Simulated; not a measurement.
Task: InP (wurtzite, P6_3mc) is relaxed with plane-wave PAW LDA. What lattice parameters of the conventional cell result?

Result: a = 4.111 Å, c = 6.753 Å.

Task: Is it a metal or does it have a gap at this level?

Result: A gap of 0.64 eV, direct.

The first step of the workflow began from a Materials Project structure, measured or hypothetical; the Crystallography Open Database copy checked does not list it. It is not the phase usual at ambient conditions (space group No. 216). Symmetry was held in the LDA relaxation; of distortions, only those at the zone centre were tested. Scalar-relativistic: spin–orbit coupling is off unless named, which matters more the heavier the elements.

Potentials: the later of the program's two PAW sets.
